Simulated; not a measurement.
**ScAl3 and its competing phases**

Level of theory: DFT PBE, scalar-relativistic, plane waves, PAW. Settings: cutoff 420 eV, Γ-centred meshes spaced at most about 0.3 Å⁻¹, and about 0.25 Å⁻¹ or finer for metals (2π included), Gaussian smearing. No spin polarisation.

Formation energies are uncorrected and refer to the elements' standard structures at the same level.

These are static total energies at zero pressure.

The competitors are the elements and 5 reference phases of this chemical system (from databases or known types: Sc2Al, Sc3Al, ScAl, ScAl2, ScAl3), relaxed at the same level; other known phases may be missing.

The candidate was reached from: Sc and Al ordered on fcc sites, changed on relaxing.

```cif
data_structure
_symmetry_space_group_name_H-M 'Cmmm'
_symmetry_Int_Tables_number 65
_cell_length_a 5.7334
_cell_length_b 8.2846
_cell_length_c 3.0492
_cell_angle_alpha 90.000
_cell_angle_beta 90.000
_cell_angle_gamma 90.000
_cell_volume 144.83
loop_
_atom_site_label
_atom_site_type_symbol
_atom_site_symmetry_multiplicity
_atom_site_Wyckoff_symbol
_atom_site_fract_x
_atom_site_fract_y
_atom_site_fract_z
_atom_site_occupancy
Sc1 Sc 2 b 0.50000 0.00000 0.00000 1
Al1 Al 2 a 0.00000 0.00000 0.00000 1
Al2 Al 4 f 0.25000 0.75000 0.50000 1
```

Problem. Is it stable, and against what?

Solution. Not the lowest form: another structure of the same formula lies lower. Its formation energy is -0.276 eV/atom. The lowest competing phase at this composition is this:

```
phase      space group             source  share of atoms  ΔE_f (eV/atom)
ScAl3  Pm-3m (No. 221)  Materials Project          1.0000          -0.453
```

The candidate lies 177 meV/atom above this phase. The candidate matches no cell in the subsets of the Crystallography Open Database and the Materials Project at hand. It is metastable at best. Whether it is a true minimum wasn't tested by phonons.
